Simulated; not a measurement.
Energy landscape near a ZrGeOs structure

Level of theory: DFT PBE, scalar-relativistic, plane waves, PAW.

Settings: cutoff 420 eV, Γ-centred mesh 6×6×8 on the computed 9-atom cell, Gaussian smearing of 0.10 eV; no spin polarisation.

Reference cell:

```
Zr Ge Os
1.0
     6.73698    0.00000    0.00000
    -3.36849    5.83440    0.00000
     0.00000    0.00000    3.80848
Zr Ge Os
3 3 3
Direct
  0.41724 0.41724 0.50000
  0.58276 0.00000 0.50000
  0.00000 0.58276 0.50000
  0.66667 0.33333 0.00000
  0.33333 0.66667 0.00000
  0.00000 0.00000 0.50000
  0.75514 0.75514 0.00000
  0.24486 0.00000 0.00000
  0.00000 0.24486 0.00000
```

Each variant moves atoms of this cell by the vectors given, if any (Å), and then applies a symmetric strain (tensor components, Cartesian axes). The reference cell isn't relaxed at this level. Energies are per atom at zero smearing, counted from the lowest variant. Pressure is positive in compression.

1. strain (xx yy zz yz xz xy, %) 5.18 3.45 4.72 -0.54 -0.25 0.34; moves: Zr1 (-0.118, 0.054, 0.082); Zr2 (-0.134, -0.160, 0.155); Zr3 (-0.015, -0.204, -0.140); Ge4 (0.135, 0.049, 0.142); Ge5 (0.150, 0.100, 0.190); Ge6 (-0.063, 0.162, 0.069); Os7 (0.060, 0.072, -0.226); Os8 (0.138, 0.210, -0.114); Os9 (-0.153, -0.284, -0.158)
2. strain (xx yy zz yz xz xy, %) -2.70 -1.23 -2.09 -1.00 0.54 -0.50; moves: Zr1 (-0.023, -0.041, 0.024); Zr2 (-0.009, 0.028, 0.015); Zr3 (-0.009, -0.014, -0.014); Ge4 (0.000, -0.010, 0.015); Ge5 (0.019, 0.029, -0.017); Ge6 (0.009, 0.014, -0.008); Os7 (-0.016, -0.015, -0.016); Os8 (0.011, -0.005, 0.010); Os9 (0.017, 0.014, -0.009)
3. strain (xx yy zz yz xz xy, %) -0.37 -2.12 0.90 0.14 0.96 2.00; moves: Zr1 (0.144, 0.007, -0.144); Zr2 (-0.016, -0.282, -0.033); Zr3 (0.230, -0.073, 0.053); Ge4 (-0.002, 0.102, -0.184); Ge5 (0.088, -0.022, 0.258); Ge6 (-0.178, 0.206, 0.194); Os7 (-0.166, 0.138, 0.178); Os8 (-0.123, -0.049, -0.170); Os9 (0.023, -0.027, -0.150)
4. strain (xx yy zz yz xz xy, %) 3.12 3.12 6.12 0.00 0.00 0.00; moves: Zr1 (-0.103, 0.016, 0.016); Zr2 (0.038, -0.097, 0.016); Zr3 (0.065, 0.081, 0.016); Ge4 (0.000, 0.000, -0.204); Ge5 (0.000, 0.000, -0.001); Ge6 (0.000, 0.000, 0.035); Os7 (0.052, 0.019, 0.040); Os8 (-0.042, 0.035, 0.040); Os9 (-0.009, -0.054, 0.040)

(1) Order the variants by energy, lowest first.

(2) Order them by pressure, highest first.

Spin–orbit coupling is left out, which can shift energies with elements as heavy as these.

Answers

(1) 2 (0.0 meV/atom), 4 (75.6 meV/atom), 1 (356.7 meV/atom), 3 (443.4 meV/atom).

(2) 3 (21.77 GPa), 2 (17.62 GPa), 1 (-7.82 GPa), 4 (-15.52 GPa).

Cost: 4 runs of about 14 core-minutes in all, on Arm Neoverse V2 (shared hosts).